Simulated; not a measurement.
BaSe:
```xyz
2
Lattice="0.0000 3.2403 3.2403 3.2403 0.0000 3.2403 3.2403 3.2403 0.0000" Properties=species:S:1:pos:R:3 pbc="T T T"
Ba     0.0000     0.0000     0.0000
Se     3.2403     3.2403     3.2403
```

Tensor components refer to the Cartesian frame of this cell.

Problem. Give the high-frequency dielectric tensor and the Born effective charge tensors of the independent atoms from DFPT, plane-wave PAW LDA.

Solution. 
ε∞:
```
5.64  0.00  0.00
0.00  5.64  0.00
0.00  0.00  5.64
```
Z* of atom 1 (Ba), rows: field, columns: displacement, in e:
```
2.60  0.00  0.00
0.00  2.60  0.00
0.00  0.00  2.60
```
Z* of atom 2 (Se), rows: field, columns: displacement, in e:
```
-2.60   0.00   0.00
 0.00  -2.60   0.00
 0.00   0.00  -2.60
```

Space group Fm-3m (rock salt). The LDA relaxation kept the symmetry of its start. Scalar-relativistic: spin–orbit coupling is off unless named, which matters more the heavier the elements.

Potentials: the later of the program's two PAW sets.
